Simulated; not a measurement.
Profile along the Nb–Nb line in Nb3Au (A15, Cr3Si type)

Nb3Au (A15, Cr3Si type)

```xyz
8
Lattice="5.2355 0.0000 0.0000 0.0000 5.2355 0.0000 0.0000 0.0000 5.2355" Properties=species:S:1:pos:R:3 pbc="T T T"
Nb     2.6178     1.3089     0.0000
Nb     2.6178     3.9266     0.0000
Nb     1.3089     0.0000     2.6178
Nb     3.9266     0.0000     2.6178
Nb     0.0000     2.6178     1.3089
Nb     0.0000     2.6178     3.9266
Au     2.6178     2.6178     2.6178
Au     0.0000     0.0000     0.0000
```

Fields along a shortest Nb–Nb line of a {100} plane (2.62 Å), from Nb to Nb, interpolated on the slice's grid (step about 0.2 Å). These are PBE (plane waves to 420 eV, PAW, scalar-relativistic) values and carry that method's errors. k mesh 9×9×9. These are valence fields of a PAW run, semicore shells included where kept as valence: close to a nucleus they are smooth pseudo fields. Nb3Au is run without spin polarisation. Nb3Au was relaxed with its symmetry unable to fall. Spin-orbit coupling is left out, though Au is heavy.

```json
[
 {"distance from Nb (Å)": "0.00", "valence electron density (e/Å³)": "4.27", "electron localisation function": "x"},
 {"distance from Nb (Å)": "0.13", "valence electron density (e/Å³)": "4.58", "electron localisation function": "x"},
 {"distance from Nb (Å)": "0.26", "valence electron density (e/Å³)": "5.05", "electron localisation function": "x"},
 {"distance from Nb (Å)": "0.39", "valence electron density (e/Å³)": "5.04", "electron localisation function": "x"},
 {"distance from Nb (Å)": "0.52", "valence electron density (e/Å³)": "4.26", "electron localisation function": "0.76"},
 {"distance from Nb (Å)": "0.66", "valence electron density (e/Å³)": "3.02", "electron localisation function": "0.76"},
 {"distance from Nb (Å)": "0.79", "valence electron density (e/Å³)": "1.84", "electron localisation function": "0.66"},
 {"distance from Nb (Å)": "0.92", "valence electron density (e/Å³)": "1.07", "electron localisation function": "0.50"},
 {"distance from Nb (Å)": "1.05", "valence electron density (e/Å³)": "0.66", "electron localisation function": "0.36"},
 {"distance from Nb (Å)": "1.18", "valence electron density (e/Å³)": "0.50", "electron localisation function": "0.30"},
 {"distance from Nb (Å)": "1.31", "valence electron density (e/Å³)": "0.45", "electron localisation function": "0.30"},
 {"distance from Nb (Å)": "1.44", "valence electron density (e/Å³)": "0.50", "electron localisation function": "0.30"},
 {"distance from Nb (Å)": "1.57", "valence electron density (e/Å³)": "0.66", "electron localisation function": "0.36"},
 {"distance from Nb (Å)": "1.70", "valence electron density (e/Å³)": "1.07", "electron localisation function": "0.50"},
 {"distance from Nb (Å)": "1.83", "valence electron density (e/Å³)": "1.84", "electron localisation function": "0.66"},
 {"distance from Nb (Å)": "1.97", "valence electron density (e/Å³)": "3.02", "electron localisation function": "0.76"},
 {"distance from Nb (Å)": "2.10", "valence electron density (e/Å³)": "4.26", "electron localisation function": "0.76"},
 {"distance from Nb (Å)": "2.23", "valence electron density (e/Å³)": "5.04", "electron localisation function": "x"},
 {"distance from Nb (Å)": "2.36", "valence electron density (e/Å³)": "5.05", "electron localisation function": "x"},
 {"distance from Nb (Å)": "2.49", "valence electron density (e/Å³)": "4.58", "electron localisation function": "x"},
 {"distance from Nb (Å)": "2.62", "valence electron density (e/Å³)": "4.27", "electron localisation function": "x"}
]
```

x: too close to a nucleus for the ELF to mean much.

Density on the Nb–Nb line (2.62 Å) at its midpoint: 0.45 e/Å³. ELF at that point: 0.30.
